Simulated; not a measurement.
Problem. TaSi2 in space group P6_422 (No. 181; Ta on 3c, Si on 6i) is relaxed with DFT-r²SCAN with PAW potentials. What lattice parameters of the conventional cell result?

Solution. a = 4.780 Å, c = 6.554 Å.

Problem. Give the free coordinates with the occupied sites.

Solution. In one choice of origin and axes:

| atom | site | symmetry | x | y | z |
|---|---|---|---|---|---|
| Ta | 3c | 222 | 0.5000 | 0.0000 | 0.0000 |
| Si | 6i | ..2 | 0.1582 | 0.3164 | 0.0000 |

Problem. Is it a metal or does it have a gap at this level?

Solution. No gap at this level.

The workflow started from a Materials Project entry (that database holds measured and hypothetical structures alike); the Crystallography Open Database files this formula in space group No. 181, but the cells were not matched. Its standing as an ambient phase is unchecked. The r²SCAN relaxation kept the symmetry of its start; whether a distortion lowers the energy is not shown. The run is not spin-polarised. Spin–orbit coupling is left out wherever it is not named.

Potentials: the later of the program's two PAW sets.
